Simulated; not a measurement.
Input, command and steps of a relaxation.

```yaml
crystal:
  lattice:
    - [4.1842763688, 0.0, 0.0]
    - [-2.0921381844, 3.6236896319, 0.0]
    - [0.0, 0.0, 4.4160695005]
  atoms:
    - { symbol: Hg, position: [0.0, 0.0, 0.0] }
    - { symbol: Ru, position: [0.0, 0.0, 0.5] }
    - { symbol: Ru, position: [0.3333333333, 0.6666666667, 0.0] }
    - { symbol: Ru, position: [0.6666666667, 0.3333333333, 0.0] }
basis:
  ecutwfc: 420
kpoints:
  mp_grid: { grid: [6, 6, 4] }
hamiltonian:
  xc: pbe
scf:
  occupations: { method: gaussian, width: 0.1 }
  lower_state_search: "off"
output:
  forces: true
  stress: true
  eigenvalues: true
relax:
  adjacent_minimum: "off"
  f_tol: 0.04
  max_steps: 70
  cell: { stress_tol: 0.4 }
```

```bash
dft run input.yaml --threads 1 --pin off --max-ram 2560MiB --backend cpu --events-out ev --progress --plain --runs-dir out
```

All numbers below come from an electronic-structure code, DFT PBE, scalar-relativistic, plane waves, PAW.

Of 9 frames 8 are shown, positions in Å and forces in eV/Å; the SCF threshold varies from step to step. Steps run on the plane waves of an earlier cell, with a Pulay correction in the pressure. The basis is chosen afresh for the last frame, the zero of the energies, and at times for earlier ones too; energy and pressure step there, also at an unchanged geometry. Here that happened at step 6 (-14 meV/atom, 1.3 GPa); the frames before carry an error of that size.

```xyz
4
Lattice="4.1843 0.0000 0.0000 -2.0921 3.6237 0.0000 0.0000 0.0000 4.4161" Properties=species:S:1:pos:R:3:forces:R:3 pbc="T T T" step=1 free_energy_over_end_meV_per_atom=996.24 pressure_GPa=70.90
Hg    0.0000    0.0000    0.0000    0.0000    0.0000    0.0000
Ru    0.0000    0.0000    2.2080    0.0000    0.0000    0.0000
Ru    0.0000    2.4158    0.0000    0.0000    0.0000    0.0000
Ru    2.0921    1.2079    0.0000    0.0000    0.0000    0.0000
4
Lattice="4.3421 0.0000 0.0000 -2.1710 3.7603 0.0000 0.0000 0.0000 4.6314" Properties=species:S:1:pos:R:3:forces:R:3 pbc="T T T" step=2 free_energy_over_end_meV_per_atom=324.70 pressure_GPa=31.17
Hg    0.0000    0.0000    0.0000    0.0000    0.0000    0.0000
Ru    0.0000    0.0000    2.3157    0.0000    0.0000    0.0000
Ru    0.0000    2.5069    0.0000    0.0000    0.0000    0.0000
Ru    2.1710    1.2534    0.0000    0.0000    0.0000    0.0000
4
Lattice="4.4644 0.0000 0.0000 -2.2322 3.8663 0.0000 0.0000 0.0000 4.8467" Properties=species:S:1:pos:R:3:forces:R:3 pbc="T T T" step=3 free_energy_over_end_meV_per_atom=65.88 pressure_GPa=10.14
Hg    0.0000    0.0000    0.0000    0.0000    0.0000    0.0000
Ru    0.0000    0.0000    2.4234    0.0000    0.0000    0.0000
Ru    0.0000    2.5775    0.0000    0.0000    0.0000    0.0000
Ru    2.2322    1.2888    0.0000    0.0000    0.0000    0.0000
4
Lattice="4.5414 0.0000 0.0000 -2.2707 3.9330 0.0000 0.0000 0.0000 5.0675" Properties=species:S:1:pos:R:3:forces:R:3 pbc="T T T" step=4 free_energy_over_end_meV_per_atom=17.30 pressure_GPa=-1.16
Hg    0.0000    0.0000    0.0000    0.0000    0.0000    0.0000
Ru    0.0000    0.0000    2.5338    0.0000    0.0000    0.0000
Ru    0.0000    2.6220    0.0000    0.0000    0.0000    0.0000
Ru    2.2707    1.3110    0.0000    0.0000    0.0000    0.0000
4
Lattice="4.5355 0.0000 0.0000 -2.2678 3.9279 0.0000 0.0000 0.0000 5.0325" Properties=species:S:1:pos:R:3:forces:R:3 pbc="T T T" step=5 free_energy_over_end_meV_per_atom=16.13 pressure_GPa=0.00
Hg    0.0000    0.0000    0.0000    0.0000    0.0000    0.0000
Ru    0.0000    0.0000    2.5163    0.0000    0.0000    0.0000
Ru    0.0000    2.6186    0.0000    0.0000    0.0000    0.0000
Ru    2.2678    1.3093    0.0000    0.0000    0.0000    0.0000
4
Lattice="4.5355 0.0000 0.0000 -2.2678 3.9279 0.0000 0.0000 0.0000 5.0325" Properties=species:S:1:pos:R:3:forces:R:3 pbc="T T T" step=6 free_energy_over_end_meV_per_atom=1.74 pressure_GPa=1.34
Hg    0.0000    0.0000    0.0000    0.0000    0.0000    0.0000
Ru    0.0000    0.0000    2.5163    0.0000    0.0000    0.0000
Ru    0.0000    2.6186    0.0000    0.0000    0.0000    0.0000
Ru    2.2678    1.3093    0.0000    0.0000    0.0000    0.0000
4
Lattice="4.5431 0.0000 0.0000 -2.2716 3.9345 0.0000 0.0000 0.0000 5.0695" Properties=species:S:1:pos:R:3:forces:R:3 pbc="T T T" step=7 free_energy_over_end_meV_per_atom=0.15 pressure_GPa=0.27
Hg    0.0000    0.0000    0.0000    0.0000    0.0000    0.0000
Ru    0.0000    0.0000    2.5347    0.0000    0.0000    0.0000
Ru    0.0000    2.6230    0.0000    0.0000    0.0000    0.0000
Ru    2.2716    1.3115    0.0000    0.0000    0.0000    0.0000
4
Lattice="4.5447 0.0000 0.0000 -2.2724 3.9359 0.0000 0.0000 0.0000 5.0789" Properties=species:S:1:pos:R:3:forces:R:3 pbc="T T T" step=9 free_energy_over_end_meV_per_atom=0.00 pressure_GPa=0.02
Hg    0.0000    0.0000    0.0000    0.0000    0.0000    0.0000
Ru    0.0000    0.0000    2.5394    0.0000    0.0000    0.0000
Ru    0.0000    2.6239    0.0000    0.0000    0.0000    0.0000
Ru    2.2724    1.3120    0.0000    0.0000    0.0000    0.0000
```

The start puts this composition into another compound's structure type, which needn't suit it. The cell swells from 16.7 to 22.7 Å³ an atom, so the end can be far from any stable crystal. At the end the space group is P6/mmm (tolerance 0.05 Å).

Time: 26 s on 1 thread of Intel(R) Xeon(R) CPU @ 2.60GHz (Ice Lake), with other jobs on the host, peak memory 0.46 GiB.

The k mesh is coarse. Spin–orbit coupling is left out, which can shift energies with elements as heavy as these.